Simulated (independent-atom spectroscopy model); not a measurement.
## Rb₂MgF₄: electron backscattering and penetration

Material: Rb₂MgF₄, density 3.999 g/cm³ (from a DFT-relaxed cell). Simulated by single-scattering Monte Carlo in a thick homogeneous target (6000 tracks per energy, so values carry statistical noise): Dirac partial-wave elastic cross sections of free atoms and continuous slowing down by the Joy-Luo formula, without straggling or secondary electrons. Tracks are followed down to 3 % of the beam energy or 100 eV, whichever is larger.

Input settings:

```yaml
task: "sem"
elements: ["Rb", "Mg", "F"]
counts: [2, 1, 4]
density: 3.999   # g/cm^3
beam_energy: [5, 15, 50]   # keV
tilt: 0   # deg
```

Beam tilt 0° from the normal.

```
beam (keV)  backscatter coefficient  mean exit energy / beam energy  depth holding 99 % of tracks (nm)  median deposition depth (nm)  radius holding 90 % of exits (nm)
         5                     0.25                            0.67                                240                            78                                130
        15                     0.26                            0.68                               1400                           470                                820
        50                     0.26                            0.65                              11000                          3500                               6500
```

Run: 1.5 s of CPU time on 1 thread of Intel(R) Xeon(R) Processor @ 2.60GHz (shared host), peak memory 0.87 GiB.
